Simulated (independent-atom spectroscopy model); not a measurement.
Calculated: angle-resolved photoelectron peak ratio of a uniform film on a substrate, with effective attenuation lengths from TPP-2M inelastic mean free paths (nominal band gaps) corrected for elastic scattering by the single-scattering albedo, Dirac-Hartree-Slater cross sections, magic-angle geometry in the dipole approximation. Angles are from the surface normal. Film LiNbO₃ (4.46 g/cm³) on Si (2.33 g/cm³), photon energy 5414.7 eV, peaks Nb 2p3/2 (film) and Si 1s (substrate).

Attenuation lengths: 4.57 nm for the film peak in the film, 5.26 nm for the substrate peak in the film and 6.42 nm in the substrate.

Task: The model is R = R∞·[1 − exp(−d/(L_f cos θ))]/exp(−d/(L_s cos θ)), with L_f and L_s the lengths of the film and substrate peaks in the film, and R∞ = 0.7648 the ratio of the two bulk signals. How thick is the film?

```
emission angle (°)  film/substrate ratio
                 0                  40.9
                10                  43.5
                20                  52.9
                30                  76.2
                40                   139
                45                   215
```

Result: d = 21 nm. At normal emission 1 − exp(−d/L_f) = 0.990 and exp(−d/L_s) = 0.0185, which gives R ≈ 40.9.
